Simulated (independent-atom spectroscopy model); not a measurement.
X-ray reflectivity of IrO₂ / Si

Calculated: specular X-ray reflectivity by Parratt recursion with Névot-Croce roughness and Henke factors; no beam divergence or background; θ is the grazing angle of incidence, not 2θ. Photon energy 10000 eV; layers from the top.

```csv
layer,density (g/cm³),thickness (nm),roughness of its top (nm)
IrO₂,10.86,2.8,0.72
Si,2.33,substrate,0.37
```

(θ (°), log₁₀ R): (0.100, -0.02), (0.150, -0.04), (0.200, -0.33), (0.250, -0.59), (0.300, -0.79), (0.350, -0.97), (0.400, -1.13), (0.450, -1.29), (0.500, -1.45), (0.550, -1.60), (0.600, -1.76), (0.650, -1.92), (0.700, -2.08), (0.750, -2.25), (0.800, -2.43), (0.850, -2.62), (0.900, -2.82), (0.950, -3.03), (1.000, -3.25), (1.050, -3.50), (1.100, -3.77), (1.150, -4.05), (1.200, -4.35), (1.250, -4.60), (1.300, -4.74), (1.350, -4.74), (1.400, -4.69), (1.450, -4.65), (1.500, -4.62), (1.550, -4.61), (1.600, -4.62), (1.650, -4.66), (1.700, -4.70), (1.750, -4.76), (1.800, -4.83), (1.850, -4.91), (1.900, -5.00), (1.950, -5.09), (2.000, -5.19), (2.050, -5.29)

The reflectivity stays below one half from 0.2° on. Away from its ends the grid shows 1 minimum deeper than 0.02 in log₁₀ R, and log₁₀ R is -5.3 at 2.05°.
